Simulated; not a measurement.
MoS2:
```xyz
3
Lattice="1.5925 0.9194 7.4403 -1.5925 0.9194 7.4403 0.0000 -1.8389 7.4403" Properties=species:S:1:pos:R:3 pbc="T T T"
Mo     0.0000     0.0000    22.3207
S      0.0000     0.0000    16.4430
S      0.0000     0.0000    13.3178
```

Relaxed with PBE. Special points in fractions of this cell's reciprocal vectors: Γ (0.000, 0.000, 0.000); T (0.500, 0.500, 0.500); H2 (0.823, 0.177, 0.500); H0 (0.500, -0.177, 0.177); L (0.500, 0.000, 0.000); S0 (0.338, -0.338, 0.000); S2 (0.662, 0.000, 0.338); F (0.500, 0.000, 0.500).

### Question
List the band energies nearest the valence-band maximum at these points for the unnamed program at the PBE level (PAW).

### Answer
In eV from the valence-band maximum; about four levels below and three above (degenerate sets whole), none deeper than 8.9 eV; points with the same levels are listed once.

```csv
k,below,above
Γ,-1.71 -1.71 -1.68 -0.38,2.55 2.55 2.80 2.80
T,-2.24 -1.71 -1.71 0.00,2.55 2.55 2.80 2.80
H2,-3.74 -3.08 -2.33 -0.23,1.47 2.85 3.32
L,-3.36 -2.02 -1.18 -0.85,2.03 2.52 3.72
S0,-3.74 -3.07 -2.34 -0.22,1.46 2.85 3.33
F,-3.36 -2.11 -1.19 -0.81,2.03 2.55 3.58
```

Space group R3m. The PBE relaxation kept the symmetry of its start. The run is not spin-polarised. The volume moved by 23 % from the start of the relaxation. A crystal of weakly bound layers computed without a dispersion correction: the cell and the soft elastic constants depend strongly on that. Spin–orbit coupling is left out wherever it is not named.

Potentials: the later of the program's two PAW sets.
